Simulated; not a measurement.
TaRu (L1₀ or tetragonal B2, space group No. 123) at seven volumes, r²SCAN (plane waves, PAW), shape and atoms relaxed at each. One row is withheld.

```tsv
V (Å³/atom)	P (GPa)
14.315	?
14.787	18.92
15.259	8.74
15.731	0.00
16.203	-7.47
16.675	-13.86
17.147	-19.32
```

Problem. Fit the shown pressures and predict the withheld one.

Solution. Third-order Birch–Murnaghan: P = (3/2)B₀(x^(7/2) − x^(5/2))[1 + (3/4)(B′ − 4)(x − 1)] with x = (V₀/V)^(2/3). Least squares on the six rows gives V₀ = 15.731 Å³/atom, B₀ = 268.6 GPa, B′ = 4.19. At V = 14.315, x = 1.0649 and P = 30.88 GPa. The run itself gave 30.79 GPa.

Space group P4/mmm (L1₀ or tetragonal B2). The first step of the workflow began from a Materials Project structure, measured or hypothetical; the Crystallography Open Database files this formula in space group No. 123, but the cells were not matched. Its standing as an ambient phase is unchecked. The cell was relaxed with r²SCAN under the symmetry of its start; its stability against distortions is not shown here. No spin polarisation was allowed. Spin–orbit coupling is left out wherever it is not named.

Potentials: the earlier of the program's two PAW sets. The files were generated under PBE; for other functionals the program regenerates the frozen cores, and for LDA and PBEsol the local potential too.
